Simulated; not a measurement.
According to plane-wave PAW PBEsol, MgSnN2 in the orthorhombic phase (Pna2_1; Mg on 4a, Sn on 4a, N on 4a, N on 4a) relaxes to a = 5.912 Å, b = 6.885 Å, c = 5.477 Å. Mg has 4 nearest neighbours from 2.09 Å (tetrahedral); Sn has 4 nearest neighbours from 2.07 Å (tetrahedral); N on 4a has 4 nearest neighbours from 2.07 Å (tetrahedral); N on 4a has 4 nearest neighbours from 2.07 Å (tetrahedral). Against the elements it lies at -0.43 eV/atom, with no fitted shifts.

The Kohn–Sham gap is 1.12 eV (direct). The valence maximum lies at Γ and the conduction minimum at Γ. HSE06 on the same cell gives 2.27 eV. Gap from PBEsol with spin–orbit coupling: 1.12 eV. Electrons at the band edge weigh 0.14, 0.15, 0.15 mₑ (principal values). The hole mass is 0.13, 4.7, 8.2 mₑ (principal values).

The bulk modulus is 127 GPa. The elastic constants imply a Debye temperature near 477 K.

The cell was relaxed with PBEsol under the symmetry of its start. The references are the lowest solids computed at this level, not always the standard phases (solids in place of the gases). Scalar-relativistic: spin–orbit coupling is off unless named, which matters more the heavier the elements.

Potentials: the later of the program's two PAW sets.
